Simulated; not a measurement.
Clean, relaxed (100) surface of ScAl, space group Pm-3m (No. 221) (top face towards +c; atoms held fixed, by place in the list: 1, 2, 3):

```yaml
crystal:
  lattice:
    - [3.37910, 0.00000, 0.00000]
    - [0.00000, 3.37910, 0.00000]
    - [0.00000, 0.00000, 25.44775]
  atoms:
    - { symbol: Sc, position: [0.50000, 0.50000, 0.33402] }
    - { symbol: Al, position: [0.00000, 0.00000, 0.40041] }
    - { symbol: Sc, position: [0.50000, 0.50000, 0.46680] }
    - { symbol: Al, position: [0.00000, 0.00000, 0.53355] }
    - { symbol: Sc, position: [0.50000, 0.50000, 0.60072] }
    - { symbol: Al, position: [0.00000, 0.00000, 0.66154] }
```

Method: DFT PBE, scalar-relativistic, plane waves, PAW. Cutoff 420 eV; k points 9×9×1 on the computed 6-atom cell (Γ-centred); Gaussian smearing, width 0.10 eV; no spin polarisation. The cell repeats along c with a dipole correction in the vacuum.

E_ads counts from the clean slab and the free adsorbate (spin-polarised where it has unpaired electrons); negative means bound. With the adsorbate the cell is lengthened along c to keep the vacuum.

Problem. F (atom) is put at the top (Al) at (0.00, 0.00) site, one adsorbate per 11.4 Å². What structure does it relax to?

Solution. E_ads = -5.10 eV. Contacts: F–Al 1.65 Å.

```xyz
7
Lattice="3.3791 0.0000 0.0000 0.0000 3.3791 0.0000 0.0000 0.0000 27.4477" Properties=species:S:1:pos:R:3 pbc="T T T"
Sc    1.6895    1.6895    8.5000
Al    0.0000    0.0000   10.1895
Sc    1.6895    1.6895   11.8791
Al    0.0000    0.0000   13.5935
Sc    1.6895    1.6895   15.3712
Al    0.0000    0.0000   17.2804
F     0.0000    0.0000   18.9290
```

Each end is the local minimum or symmetric point that its start leads to.

Spin polarisation was left out, and a magnetic state may lie lower.

Wall times, where recorded: PBE cell relaxation (2 atoms), 4.8 s on 2 threads; PBE relaxation (4 runs, 6 to 7 atoms), 21 s to 2.4 min each on one thread; PBE single point, 8 min on one thread. They ran on AMD EPYC 7R43 (Zen 3) or Intel Xeon 6975P-C (Granite Rapids), where recorded. Each time covers all that its run computed. Some hosts were shared, and the program was a development build.
